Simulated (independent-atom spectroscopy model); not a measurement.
# X-ray fluorescence of K₂MnO₄

Material: K₂MnO₄, density 2.869 g/cm³ (from a DFT-relaxed cell). Calculated with the Sherman equation for a thick sample under monochromatic light: primary fluorescence only, ideal detector. Only a fixed set of main lines is modelled (Kα, Kβ; from Sc Lℓ, Lη, Lα, Lβ1-4,6,15, Lγ1-3; from Gd Mα and Mβ, which are rough), and Siegbahn partners within 80 eV are merged at their weighted mean. Lines under 1 keV or 0.3 % are left out.

Conditions: 15 keV photons, incidence 60°, take-off 40° from the surface.

```csv
energy (keV),assignment,relative intensity,depth (μm)
3.313,"K Kα1,2",24.5,9.3
3.590,"K Kβ1,3",3.5,11
5.895,"Mn Kα1,2",100.0,12
6.490,"Mn Kβ1,3",16.9,15
```

The depth is the 1/e sampling depth of each line in this geometry.

Problem. How do the shares of the listed intensity compare with the atomic fractions?

Solution. Mn: 80.7 % of the intensity, 14.3 % of the atoms; K: 19.3 % of the intensity, 28.6 % of the atoms. Excitation, fluorescence yield and absorption in the matrix differ from line to line. No peak is listed for O (not excited, outside the range or under the cut).
